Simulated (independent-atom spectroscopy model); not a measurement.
**Microprobe k-ratios of GaAsO₄**

Material: GaAsO₄, density 4.212 g/cm³ (from a DFT-relaxed cell). Simulated microprobe data: single-scattering Monte Carlo (8000 tracks, Dirac elastic cross sections, Joy-Luo stopping), k-ratios against notional pure-element standards, absorption on the way out, no fluorescence or Coster-Kronig feeding. H to Be give no line. Absorption of lines under 1 keV comes from tables that are poor there, so their k-ratios are uncertain by tens of per cent; lines near an edge of the matrix are ill-defined too.

Beam 15 keV at normal incidence, take-off angle 40°.

| line | mass share (%) | k-ratio | k / mass fraction | escaping fraction | mean depth (nm) |
| --- | --- | --- | --- | --- | --- |
| Ga Lα | 33.4 | 0.253 | 0.76 | 0.58 | 440 |
| As Lα | 35.9 | 0.202 | 0.56 | 0.46 | 430 |
| O Kα | 30.7 | 0.161 | 0.52 | 0.30 | 460 |

Run: 0.52 s of CPU time on 1 thread of Intel(R) Xeon(R) Processor @ 2.60GHz (shared host), peak memory 0.87 GiB. The time includes the standards where they had not yet been cached.
